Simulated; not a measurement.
Si3N4:
```yaml
crystal:
  lattice:
    - [0.00000, 3.84563, 3.84563]
    - [3.84563, 0.00000, 3.84563]
    - [3.84563, 3.84563, 0.00000]
  atoms:
    - { symbol: Si, position: [0.62500, 0.62500, 0.62500] }
    - { symbol: Si, position: [0.12500, 0.62500, 0.62500] }
    - { symbol: Si, position: [0.62500, 0.12500, 0.62500] }
    - { symbol: Si, position: [0.62500, 0.62500, 0.12500] }
    - { symbol: Si, position: [0.25000, 0.25000, 0.25000] }
    - { symbol: Si, position: [0.00000, 0.00000, 0.00000] }
    - { symbol: N, position: [0.86757, 0.86757, 0.86757] }
    - { symbol: N, position: [0.39728, 0.86757, 0.86757] }
    - { symbol: N, position: [0.86757, 0.39728, 0.86757] }
    - { symbol: N, position: [0.86757, 0.86757, 0.39728] }
    - { symbol: N, position: [0.38243, 0.38243, 0.38243] }
    - { symbol: N, position: [0.85272, 0.38243, 0.38243] }
    - { symbol: N, position: [0.38243, 0.85272, 0.38243] }
    - { symbol: N, position: [0.38243, 0.38243, 0.85272] }
```

Cartesian axes are those of the cell as given.

Give the high-frequency dielectric tensor and the Born effective charge tensors of the independent atoms from DFPT, LDA (plane waves, PAW).


ε∞:
```
5.21  0.00  0.00
0.00  5.21  0.00
0.00  0.00  5.21
```
Z* of atom 1 (Si), rows: field, columns: displacement, in e:
```
3.66  0.16  0.16
0.16  3.66  0.16
0.16  0.16  3.66
```
Z* of atom 5 (Si), rows: field, columns: displacement, in e:
```
3.59  0.00  0.00
0.00  3.59  0.00
0.00  0.00  3.59
```
Z* of atom 7 (N), rows: field, columns: displacement, in e:
```
-2.73  -0.22  -0.22
-0.22  -2.73  -0.22
-0.22  -0.22  -2.73
```


Space group Fd-3m. The cell was relaxed with LDA under the symmetry of its start; phonons on a q-mesh show no instability.

Potentials: the later of the program's two PAW sets.
